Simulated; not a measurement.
AsRu:
```
CELL_PARAMETERS angstrom
      3.03990     0.00000     0.00000
      0.00000     3.03990     0.00000
      0.00000     0.00000     3.03990
ATOMIC_POSITIONS crystal
  Ru 0.00000 0.00000 0.00000
  As 0.50000 0.50000 0.50000
```

Relaxed with PBEsol. Special points in fractions of this cell's reciprocal vectors: Γ (0.000, 0.000, 0.000); X (0.000, 0.500, 0.000); M (0.500, 0.500, 0.000); R (0.500, 0.500, 0.500).

### Question
List the band energies nearest the Fermi level at these points for DFT-PBEsol with PAW potentials.

### Answer
In eV from the Fermi level; about four levels below and three above (degenerate sets whole), none deeper than 8.9 eV; points with the same levels are listed once.

| k | below | above |
|---|---|---|
| Γ | -4.65 -4.65 -1.14 -1.14 -1.14 | 0.23 0.23 0.23 |
| X | -3.96 -3.78 -3.78 -0.96 | 0.34 5.60 5.60 |
| M | -5.57 -5.57 -4.21 -2.38 -2.38 | 0.13 0.22 2.80 |
| R | -8.88 -7.42 -7.42 -7.42 | 0.22 0.22 2.73 2.73 2.73 |

Space group Pm-3m (CsCl type). The cell is a constructed one: a structure type filled with these elements; neither database checked (COD, Materials Project) lists it. Whether it is the stable phase at ambient conditions was not checked. The cell was relaxed with PBEsol under the symmetry of its start; of distortions, only those at the zone centre were tested. No spin polarisation was allowed. Scalar-relativistic: spin–orbit coupling is off unless named, which matters more the heavier the elements.

Potentials: the earlier of the program's two PAW sets. The files were generated under PBE; for other functionals the program regenerates the frozen cores, and for LDA and PBEsol the local potential too.
